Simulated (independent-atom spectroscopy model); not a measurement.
k-ratios are calculated against notional pure-element standards by Monte Carlo with 8000 tracks; absorption is included, secondary fluorescence is not, and H to Be give no line.

Q: At 25 keV and take-off angle 40° a compound of density 8.229 g/cm³ gives the k-ratios Eu Lα 0.343, Ni Kα 0.289, As Lα 0.127. It holds only these elements. What is its simplest formula?

A: The composition follows by iterating the matrix correction: EuNi₂As₂, with mass fractions Eu 36.3 %, Ni 28.0 %, As 35.7 %. The matrix corrections, mass fraction over k-ratio, are Eu 1.06, Ni 0.97, As 2.81; the escaping fractions of the generated X-rays are Eu 0.91, Ni 0.91, As 0.18.

Run: 0.82 s of CPU time on 1 thread of Intel(R) Xeon(R) Processor @ 2.60GHz (shared host), peak memory 0.87 GiB. The time includes the standards where they had not yet been cached.
